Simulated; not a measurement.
Q: Si$_{3}$Ru$_{2}$ in space group Pbcn (No. 60; Pearson symbol oP40) is relaxed with DFT-PBE with PAW potentials. What lattice parameters of the conventional cell result?

A: a = 11.131 Å, b = 9.005 Å, c = 5.567 Å.

Q: Give the free coordinates with the occupied sites.

A: In one choice of origin and axes:

```json
[
 {"atom": "Si", "site": "8d", "symmetry": "1", "x": "0.1308", "y": "0.3937", "z": "0.1046"},
 {"atom": "Si", "site": "8d", "symmetry": "1", "x": "0.1800", "y": "0.0631", "z": "0.9122"},
 {"atom": "Si", "site": "8d", "symmetry": "1", "x": "0.4265", "y": "0.2928", "z": "0.0558"},
 {"atom": "Ru", "site": "4c", "symmetry": ".2.", "x": "0.0000", "y": "0.5751", "z": "0.2500"},
 {"atom": "Ru", "site": "4c", "symmetry": ".2.", "x": "0.0000", "y": "0.0407", "z": "0.2500"},
 {"atom": "Ru", "site": "8d", "symmetry": "1", "x": "0.2459", "y": "0.1874", "z": "0.2629"}
]
```

Q: Is it a metal or does it have a gap at this level?

A: A gap of 0.55 eV, direct.

The first step of the workflow began from a Materials Project structure, measured or hypothetical; the Crystallography Open Database files this formula in space group No. 60, but the cells were not matched. Whether it is the stable phase at ambient conditions was not checked. The cell was relaxed with PBE under the symmetry of its start; whether a distortion lowers the energy is not shown. The run is not spin-polarised. Spin–orbit coupling is left out wherever it is not named.

Potentials: the later of the program's two PAW sets.
